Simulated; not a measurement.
Given:

GdMg3:
```
CELL_PARAMETERS angstrom
      0.00000     3.66774     3.66774
      3.66774     0.00000     3.66774
      3.66774     3.66774     0.00000
ATOMIC_POSITIONS crystal
  Gd 0.00000 0.00000 0.00000
  Mg 0.50000 0.50000 0.50000
  Mg 0.25000 0.25000 0.25000
  Mg 0.75000 0.75000 0.75000
```
Starting moments (μB, in the order of the atoms Gd Mg Mg Mg): 7.6 0.0 0.0 0.0.

This is the r²SCAN-relaxed structure.

Problem. All from r²SCAN (plane waves, PAW), unless another level is named. Predict the formation energy from the elements (no fitted shifts).

Solution. -0.078 eV/atom.

Problem. Next, the density of states at the Fermi level?

Solution. 0.46 states/eV per atom (mean over ±0.08 eV).

Space group Fm-3m. The workflow started from an entry of the Crystallography Open Database (COD). Its standing as an ambient phase is unchecked. Symmetry was held in the r²SCAN relaxation; whether a distortion lowers the energy is not shown. Spin order of the final state: ferromagnetic, the only order run, not a proven ground state. The cell computed holds one magnetic atom, so no antiferromagnetic order was within reach. Caveat: open 4f shells can settle in a state that is not the lowest. Other orbital occupations within this spin state were not tried. No Hubbard U is applied. The references are the lowest solids computed at this level, not always the standard phases. Scalar-relativistic: spin–orbit coupling is off unless named, which matters more the heavier the elements.

Potentials: the later of the program's two PAW sets.
